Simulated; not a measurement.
**RaSe (rocksalt structure)**

Level of theory: DFT, PBE with spin–orbit coupling, two-component spinors; plane waves to 600 eV with PAW datasets, Γ-centred 6×6×6 mesh, 0.05 eV Gaussian smearing. The datasets are the program's generated set soft_2.

```
Ra Se
1.0
     0.00000    3.42861    3.42861
     3.42861    0.00000    3.42861
     3.42861    3.42861    0.00000
Ra Se
1 1
Direct
  0.50000 0.50000 0.50000
  0.00000 0.00000 0.00000
```

The structure was built from a prototype; whether the compound forms in it isn't claimed.

At this volume the pressure is -0.10 GPa.

The cell has space group Fm-3m (read at 0.01 Å). In it the stress is -0.10, -0.10, -0.10, 0.00, 0.00, 0.00 GPa and the largest force component 0.000 eV/Å. Each change below starts from this cell, without further relaxation. Stress is in GPa, positive in compression, in the order xx, yy, zz, yz, xz, xy; energies are counted from the cell above.

What happens when atom 1 (Ra) is moved by 0.20 Å along y?

The energy changes by 34.8 meV per cell, and the force on it along the shift is -0.374 eV/Å (−F/u = 1.87 eV/Å²). Stress: -0.22, 1.01, -0.22, 0.00, 0.00, 0.00.
```
atom  Fx (eV/Å)      Fy     Fz
 Ra1      0.000  -0.374  0.000
 Se2      0.000   0.374  0.000
```
In a harmonic crystal the energy would rise by −½F·u = ½ × 1.87 × 0.20² eV = 37.4 meV, close to the run's value; the rest is anharmonic or numerical.

What stress follows from an engineering strain of 1 % in yy, atoms carried along?

-0.22, -0.78, -0.22, 0.00, 0.00, 0.00 GPa; the energy changes by 2.2 meV per cell.
The change of the stress over the strain gives a clamped-atom stiffness of about 68 GPa for this component, a secant value that lies under the elastic constant in tension and over it in compression, by several per cent for each per cent of strain.
In a harmonic crystal the energy would rise by V(½Cε² − σ₀ε), with σ₀ the stress of the unstrained cell, = 2.2 meV, which matches.

Run times: 3 timed runs behind this (inputs of 2 atoms) needed 29 to 54 s of wall time each, on 4 threads (processor not recorded). The program was a development build.
